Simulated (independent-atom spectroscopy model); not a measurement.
Rb₃NbO₈: X-ray fluorescence

Material: Rb₃NbO₈, density 3.928 g/cm³ (from a DFT-relaxed cell). Simulated primary fluorescence of a thick homogeneous sample (Sherman equation, xraylib cascade cross sections); no secondary enhancement or detector response. Only a fixed set of main lines is modelled (Kα, Kβ; from Sc Lℓ, Lη, Lα, Lβ1-4,6,15, Lγ1-3; from Gd Mα and Mβ, which are rough), and Siegbahn partners within 80 eV are merged at their weighted mean. Lines under 1 keV or 0.3 % are left out.

Conditions: 12 keV photons, incidence 45°, take-off 45° from the surface.

| energy (keV) | assignment | relative intensity | depth (μm) |
| --- | --- | --- | --- |
| 1.482 | Rb Lℓ | 2.9 | 1.2 |
| 1.542 | Rb Lη | 1.3 | 1.3 |
| 1.694 | Rb Lα1,2 | 100.0 | 1.7 |
| 1.752 | Rb Lβ1 | 52.0 | 1.8 |
| 1.775 | Rb Lβ6 | 0.62 | 1.9 |
| 1.823 | Rb Lβ3,4 | 7.4 | 0.85 |
| 1.902 | Nb Lℓ | 1.2 | 0.73 |
| 1.996 | Nb Lη | 0.39 | 0.81 |
| 2.051 | Rb Lγ2,3 | 0.83 | 0.86 |
| 2.166 | Nb Lα1,2 | 39.4 | 0.88 |
| 2.257 | Nb Lβ1 | 15.2 | 0.98 |
| 2.329 | Nb Lβ3,4 | 8.1 | 1.1 |
| 2.367 | Nb Lβ2,15 | 1.2 | 1.1 |
| 2.462 | Nb Lγ1 | 0.39 | 1.0 |
| 2.664 | Nb Lγ2,3 | 1.3 | 1.1 |

The depth is the 1/e sampling depth of each line in this geometry.

No peak is listed for O: its lines are not excited, lie outside the range or fall under the cut.
